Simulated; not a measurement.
**Computed properties of ZnSe**

ZnSe:
```
CELL_PARAMETERS angstrom
      0.00000     2.60653     2.60653
      2.60653     0.00000     2.60653
      2.60653     2.60653     0.00000
ATOMIC_POSITIONS crystal
  Zn 0.00000 0.00000 0.00000
  Se 0.50000 0.50000 0.50000
```

Space group Fm-3m (No. 225), rock salt; conventional cell a = 5.2131 Å, b = 5.2131 Å, c = 5.2131 Å, α = 90.00°, β = 90.00°, γ = 90.00°.

Method: the unnamed program at the LDA level (PAW). Structure relaxed to zero pressure with the same functional. Other levels are named where they apply.

**Cell and energy**

```yaml
volume_per_atom: 17.71 Å³
density: 6.77 g/cm³
Formation energy from the elements (no fitted shifts): -0.41 eV/atom
```

**Electronic structure**

```yaml
electronic_character: metallic (no gap)
Density of states at the Fermi level: 0.36 states/eV per atom (mean over ±0.08 eV)
```

**Mechanics**

```yaml
Bulk modulus (Birch–Murnaghan fit): 89.5 GPa
Pressure derivative B′: 4.6
Elastic constants (relaxed ions, GPa): C11 = 151, C12 = 59.0, C44 = 40.7
mechanical_stability: stable (all eigenvalues of C positive)
hill_bulk_and_shear_moduli: 89.6 and 42.7 GPa
Young's modulus: 111 GPa
Poisson's ratio: 0.29
debye_temperature_from_the_elastic_constants: 320 K
```

**Phonons**

```yaml
highest_zone_centre_frequency: 93 cm⁻¹
zone_centre_stability: no imaginary mode at Γ
```

This is a known high-pressure phase of the composition, computed here at zero pressure and temperature. The cell was relaxed with LDA under the symmetry of its start. As this level gives no gap, shear constants depend on the k-mesh and smearing (Fermi–Dirac, 0.1 eV here). As this level gives no gap, phonon frequencies hold no LO–TO term and depend on the k-mesh and smearing (Fermi–Dirac, 0.1 eV here). The references are the lowest solids computed at this level, not always the standard phases. Scalar-relativistic: spin–orbit coupling is off unless named, which matters more the heavier the elements.

Potentials: the earlier of the program's two PAW sets. The files were generated under PBE; for other functionals the program regenerates the frozen cores, and for LDA and PBEsol the local potential too.
